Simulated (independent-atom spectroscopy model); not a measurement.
**Li₆VFe₅O₁₂: neutron scattering length density**

Material: Li₆VFe₅O₁₂, density 4.185 g/cm³ (from a DFT-relaxed cell). Computed from tabulated neutron scattering lengths and cross sections; absorption goes as the wavelength, and magnetic scattering is left out.

Input settings:

```yaml
task: "neutron"
elements: ["Li", "V", "Fe", "O"]
counts: [6, 1, 5, 12]
density: 4.185   # g/cm^3
wavelength: 4.75   # A
hydrogen: "none present"
```

Wavelength 4.75 Å.

```
Scattering length density                                : 4.70 × 10⁻⁶ Å⁻²
Absorption coefficient                                   : 5.21 cm⁻¹
Incoherent coefficient                                   : 0.0563 cm⁻¹
N × coherent cross section (no crystal structure)        : 0.490 cm⁻¹
1/e length, absorption and incoherent                    : 1.90 mm
X-ray scattering length density at Cu Kα (rₑNΣf₁, Henke) : 33.0 × 10⁻⁶ Å⁻²
```
